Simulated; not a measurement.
Calculated with an electronic-structure code: ThSi₂Pd₂, relaxation

Launch command:

```bash
dft run input.yaml --threads 2 --pin off --max-ram 2560MiB --backend cpu --events-out ev --progress --plain --runs-dir out
```

input.yaml:

```yaml
crystal:
  lattice:
    - [0.0, 4.200388, 0.0]
    - [4.200388, 0.0, 0.0]
    - [2.100194, 2.100194, -4.829296]
  atoms:
    - { symbol: Si, position: [0.375, 0.375, 0.25] }
    - { symbol: Si, position: [0.625, 0.625, 0.75] }
    - { symbol: Pd, position: [0.75, 0.25, 0.5], spin: 1, spin_axis: [0.37043, 0.37043, -0.8518] }
    - { symbol: Pd, position: [0.25, 0.75, 0.5], spin: 1, spin_axis: [0.37043, 0.37043, -0.8518] }
    - { symbol: Th, position: [0.0, 0.0, 0.0] }
  symmetry: { tolerance: 0.0003 }
kpoints:
  mp_grid: { grid: [6, 6, 6], shift: [0, 0, 0] }
magnetization:
  noncollinear: true
  spin_orbit: true
scf:
  occupations: { method: gaussian, width: 0.0245 }
  lower_state_search: "off"
hamiltonian:
  pseudopotentials: { kind: paw_fr }
  xc: lda
basis:
  ecutwfc: 420
  fft_grid_basis: typed
relax:
  max_steps: 80
  cell: { p_target: 0.0 }
output:
  forces: true
  stress: true
  eigenvalues: true
  bader: true
  populations: true
  elf: true
  write_potential: true
  volumetric_format: npy
  dos:
    e_range: [-12, 8]
    de: 0.05
    projected: { site_lists: { Pd: [Pd], Si: [Si], Th: [Th] } }
    method: { smearing: { sigma: 0.1, scheme: gaussian } }
  write_density: true
checkpoint:
  read: saved_state
```

Origin of the cell: a known structure type with other elements, at an estimated volume, so it need not be a known compound.

The saved state is a converged single point of the same cell.

Steps («new basis» is an SCF on plane waves selected anew at the same cell):

| step | ΔF (meV/atom) | max force component (eV/Å) | P (GPa) | volume (Å³) | SCF iterations | step was |
| --- | --- | --- | --- | --- | --- | --- |
| 1 | 0.0 | 0.782 | 1.97 | 85.20 | 12 | accepted |
| 2 | -13.1 | 0.360 | -0.51 | 85.90 | 7 | accepted |
| 3 | -9.2 | 0.507 | 2.52 | 84.05 | 9 | rejected |
| 4 | -15.3 | 0.047 | -0.12 | 85.51 | 8 | accepted |
| 5 | -15.3 | 0.001 | 0.01 | 85.43 | 6 | accepted |
| 6 | -15.4 | 0.001 | 0.01 | 85.43 | 4 | new basis |

Step 1, with forces in eV/Å:

```xyz
5
Lattice="0.000 4.200 0.000 4.200 0.000 0.000 2.100 2.100 -4.829" Properties=species:S:1:pos:R:3:forces:R:3 pbc="T T T" step=1
Si    2.100    2.100   -1.207    0.000    0.000    0.782
Si    4.200    4.200   -3.622    0.000    0.000   -0.782
Pd    2.100    4.200   -2.415    0.000    0.000    0.000
Pd    4.200    2.100   -2.415    0.000    0.000    0.000
Th    0.000    0.000    0.000    0.000    0.000    0.000
```

Step 2, with forces in eV/Å:

```xyz
5
Lattice="0.000 4.167 0.000 4.167 0.000 0.000 2.084 2.084 -4.946" Properties=species:S:1:pos:R:3:forces:R:3 pbc="T T T" step=2
Si    2.084    2.084   -1.194    0.000    0.000    0.360
Si    4.167    4.167   -3.751    0.000    0.000   -0.360
Pd    2.084    4.167   -2.473    0.000    0.000    0.000
Pd    4.167    2.084   -2.473    0.000    0.000    0.000
Th    0.000    0.000    0.000    0.000    0.000    0.000
```

Step 4, with forces in eV/Å:

```xyz
5
Lattice="0.000 4.149 0.000 4.149 0.000 0.000 2.075 2.075 -4.967" Properties=species:S:1:pos:R:3:forces:R:3 pbc="T T T" step=4
Si    2.075    2.075   -1.177    0.000    0.000    0.047
Si    4.149    4.149   -3.790    0.000    0.000   -0.047
Pd    2.075    4.149   -2.484    0.000    0.000    0.000
Pd    4.149    2.075   -2.484    0.000    0.000    0.000
Th    0.000    0.000    0.000    0.000    0.000    0.000
```

Step 6, with forces in eV/Å:

```xyz
5
Lattice="0.000 4.146 0.000 4.146 0.000 0.000 2.073 2.073 -4.970" Properties=species:S:1:pos:R:3:forces:R:3 pbc="T T T" step=6
Si    2.073    2.073   -1.175    0.000    0.000   -0.001
Si    4.146    4.146   -3.795    0.000    0.000    0.001
Pd    2.073    4.146   -2.485    0.000    0.000    0.000
Pd    4.146    2.073   -2.485    0.000    0.000    0.000
Th    0.000    0.000    0.000    0.000    0.000    0.000
```

```
Free energy lowered by                                                                 : 15.4 meV/atom
Volume change                                                                          : 0.26 %
Final pressure                                                                         : 0.01 GPa
Relaxation steps listed                                                                : 6
Formation energy (elements under the same functional, gases as molecules, uncorrected) : -1.002 eV/atom
```

Caveats: a starting moment was lost; the relaxation held the start's symmetry, so the end may be a saddle point.

Time: 17 min on 2 threads of Arm Neoverse N1 (shared host), peak memory 1.2 GiB, from a saved density.
